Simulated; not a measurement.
InN (P6_3mc), relaxed and computed with several functionals (plane waves, PAW).

```csv
functional,a (Å),c (Å),V (Å³/atom),gap (eV),B₀ by P(V) fit (GPa)
PBE,3.573,17.451,16.08,none,121
LDA,3.496,17.076,15.06,none,146
HSE06,3.528,17.216,15.47,0.57,144
```

Built on a structure type that need not be the filed one of that space group: InN, P6_3mc (Pearson symbol hP12). Not the usual ambient phase: InN, P6_3mc (Pearson symbol hP12). All cells were relaxed under the symmetry of their starts (and spin orders); stability against distortions was not tested throughout. Spin–orbit coupling is left out wherever it is not named.

Potentials: the later of the program's two PAW sets.

The program is a plane-wave DFT code.
